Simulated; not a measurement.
KF (CsCl type, Pm-3m) under volume change, r²SCAN (plane waves, PAW), scaled uniformly.

```json
[
 {"V (Å³/atom)": "14.623", "E − E(relaxed) (meV/atom)": "20.8", "P (GPa)": "5.08", "gap on the k-mesh (eV)": "8.55"},
 {"V (Å³/atom)": "15.105", "E − E(relaxed) (meV/atom)": "8.7", "P (GPa)": "3.07", "gap on the k-mesh (eV)": "8.26"},
 {"V (Å³/atom)": "15.587", "E − E(relaxed) (meV/atom)": "2.0", "P (GPa)": "1.40", "gap on the k-mesh (eV)": "7.99"},
 {"V (Å³/atom)": "16.069", "E − E(relaxed) (meV/atom)": "0.0", "P (GPa)": "0.00", "gap on the k-mesh (eV)": "7.73"},
 {"V (Å³/atom)": "16.551", "E − E(relaxed) (meV/atom)": "1.8", "P (GPa)": "-1.17", "gap on the k-mesh (eV)": "7.50"},
 {"V (Å³/atom)": "17.033", "E − E(relaxed) (meV/atom)": "6.8", "P (GPa)": "-2.15", "gap on the k-mesh (eV)": "7.28"},
 {"V (Å³/atom)": "17.515", "E − E(relaxed) (meV/atom)": "14.6", "P (GPa)": "-2.96", "gap on the k-mesh (eV)": "7.07"}
]
```

### Question
What does a third-order Birch–Murnaghan fit give for V₀, B₀ and B′?

### Answer
V₀ = 16.07 Å³/atom, B₀ = 42.6 GPa, B′ = 5.0.

### Question
How does the gap respond to pressure near equilibrium?

### Answer
dE_g/d ln V ≈ -8.1 eV, so dE_g/dP = −(dE_g/d ln V)/B₀ ≈ 190 meV/GPa (for the gap sampled on this mesh).

The first step of the workflow began from a Materials Project structure, measured or hypothetical; the Crystallography Open Database copy checked does not list it. It is not the phase usual at ambient conditions (space group No. 225). Symmetry was held in the r²SCAN relaxation; phonons on a q-mesh show no instability.

Potentials: the later of the program's two PAW sets.
